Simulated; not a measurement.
SnO2 (rutile but for a tiny orthorhombic distortion, started in space group No. 58) at seven volumes, r²SCAN (plane waves, PAW), shape and atoms relaxed at each. One row is withheld.

```
V (Å³/atom)  P (GPa)  gap on the k-mesh (eV)
-----------  -------  ----------------------
10.999         24.25                    2.89
11.361         14.71                    2.48
11.724          6.69                    2.11
12.087          0.00                    1.77
12.449         -5.55                    1.46
12.812             ?                       ?
13.174        -13.73                    0.96
```

Task: Fit the shown pressures and predict the withheld one.

Result: P = (3/2)B₀(x^(7/2) − x^(5/2))[1 + (3/4)(B′ − 4)(x − 1)] with x = (V₀/V)^(2/3). Least squares on the six rows gives V₀ = 12.088 Å³/atom, B₀ = 201 GPa, B′ = 5.26. At V = 12.812, x = 0.9620 and P = -10.03 GPa. The run itself gave -10.09 GPa.

Task: Do the same for the gap.

Result: A parabola in y = ln(V/V₀) gives E_g = 1.77 + (-10.6)y + (14)y² eV; at y = 0.0582 that is 1.20 eV. The run gave 1.19 eV.

The starting space group is Pnnm, a subgroup of rutile's P4_2/mnm, with a and b almost equal, and they stay so at all seven volumes. Under pressure real SnO2 distorts further, to the CaCl2 type (also Pnnm). Relaxations that start this close to rutile can miss that, so the compressed rows describe the rutile-like branch, not necessarily the stable structure. The cell was relaxed with r²SCAN under the symmetry of its start. Scalar-relativistic: spin–orbit coupling is off unless named, which matters more the heavier the elements.

Potentials: the later of the program's two PAW sets.
